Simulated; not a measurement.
# Na₄NbGaSi₃O₁₂, one structure, two calculations

Cell: a Materials Project structure (computed, not necessarily an observed phase), atoms as given.

Space group R3c:H (No. 161); a = 9.0611, c = 22.2014 Å, γ = 120.00°.

```
site  Wyckoff  site symmetry       x       y       z
 Na1      18b              1  0.3434  0.3034  0.4187
 Na7       6a             3.  0.0000  0.0000  0.5047
  Nb       6a             3.  0.0000  0.0000  0.3533
  Ga       6a             3.  0.0000  0.0000  0.6490
  Si      18b              1  0.3378  0.9599  0.4147
 O19      18b              1  0.0366  0.2062  0.6897
 O25      18b              1  0.9656  0.7998  0.3078
 O31      18b              1  0.8366  0.0211  0.5887
 O37      18b              1  0.1611  0.9726  0.4113
```

One atom of each set is listed; the run and its k-mesh use a cell of 42 atoms with edges of 9.06, 9.06, 9.06 Å.

First run. Computed with an electronic-structure code: DFT, PBE, plane waves and PAW, scalar-relativistic, 420 eV cutoff, Γ-centred 3×3×3 k-points, Fermi–Dirac smearing 0.02 eV.

```csv
site,V_zz (10²¹ V/m²),η
Na1,-1.14,0.50
Na7,-1.24,0.00
Nb,2.33,0.00
Ga,2.27,0.00
Si,2.57,0.71
O19,7.80,0.16
O25,5.25,0.17
O31,6.97,0.32
O37,5.70,0.04
```

Second run. The same atoms and settings, except that the functional is r2SCAN and the cutoff is 500 eV.

Question: Given the first result, estimate the second.

Answer: 

```csv
site,V_zz,η,change of V_zz
Na1,-1.19,0.47,-0.05
Na7,-1.26,0.00,-0.02
Nb,2.27,0.00,-0.06
Ga,2.25,0.00,-0.02
Si,2.64,0.69,+0.07
O19,7.54,0.15,-0.26
O25,5.24,0.17,-0.01
O31,6.87,0.36,-0.10
O37,5.70,0.06,0.00
```

The largest change of V_zz is on O19, from 7.80 to 7.54. In per cent, |V_zz| changes by +1 to +4 on Na, -3 on Nb, -1 on Ga, +3 on Si, -3 to 0 on O (all sites that start above 0.5).

The largest force is 0.5 eV/Å, so the atoms aren't at the calculated equilibrium and relaxing them would move these values. Without spin–orbit coupling (the program notes it for Nb) the gradients can shift by some per cent, and by up to a factor of two, as the program warns.
For the second run: At this cell the r2SCAN pressure is -6 GPa, so with r2SCAN the cell would shrink if it were relaxed. The entry's cell may itself be off.

Of two timed runs behind this (inputs of 42 atoms), the shorter needed 2.2 min of wall time and the longer 4.3 min, on one thread of Intel Xeon Platinum 8259CL (Skylake/Cascade Lake). Launch command: `dft run input.yaml --threads 1 --pin off --max-ram 2560MiB --backend cpu --events-out ev --progress --plain --runs-dir out`. The hosts were shared, so the times are rough. The program was a development build.
